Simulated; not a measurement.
Bi2Se3:
```cif
data_Bi6Se9
_chemical_formula_sum 'Bi6 Se9'
_space_group_name_H-M_alt 'R-3m :H'
_space_group_IT_number 166
_space_group_name_Hall '-R 3 2"'
_cell_length_a 4.14878
_cell_length_b 4.14878
_cell_length_c 29.47999
_cell_angle_alpha 90.000
_cell_angle_beta 90.000
_cell_angle_gamma 120.000
loop_
_atom_site_label
_atom_site_type_symbol
_atom_site_symmetry_multiplicity
_atom_site_Wyckoff_symbol
_atom_site_fract_x
_atom_site_fract_y
_atom_site_fract_z
_atom_site_occupancy
Bi1 Bi 6 c 0.00000 0.00000 0.39899 1
Se1 Se 3 a 0.00000 0.00000 0.00000 1
Se2 Se 6 c 0.00000 0.00000 0.21512 1
```
(The calculation used a cell of 5 atoms; values per cell refer to that cell.)

Relaxed at zero pressure with r²SCAN+D4 in a plane-wave PAW code.

Problem. The volume is raised by 3 % and shape and atoms relax at that volume. What pressure results, and how do the axes share the change?

Solution. -0.7 GPa; a 0.4 %, b 0.4 %, c 2.2 %; the energy rises by 2 meV/atom.

Problem. The gap sampled on the k-mesh is 0.68 eV before. And after?

Solution. 0.81 eV.

Problem. Give the new structure.

Solution. 
Space group R-3m, hexagonal axes (No. 166); a = b = 4.165 Å, c = 30.127 Å, α = β = 90.00°, γ = 120.00°

```
atom  site  symmetry       x       y       z
----  ----  --------  ------  ------  ------
Bi      6c        3m  0.0000  0.0000  0.3978
Se      3a       -3m  0.0000  0.0000  0.0000
Se      6c        3m  0.0000  0.0000  0.2176
```

The phase is kept; no other phase was compared at this pressure.

The cell was relaxed with r²SCAN+D4 under the symmetry of its start. Spin–orbit coupling is left out wherever it is not named.

Potentials: the later of the program's two PAW sets.
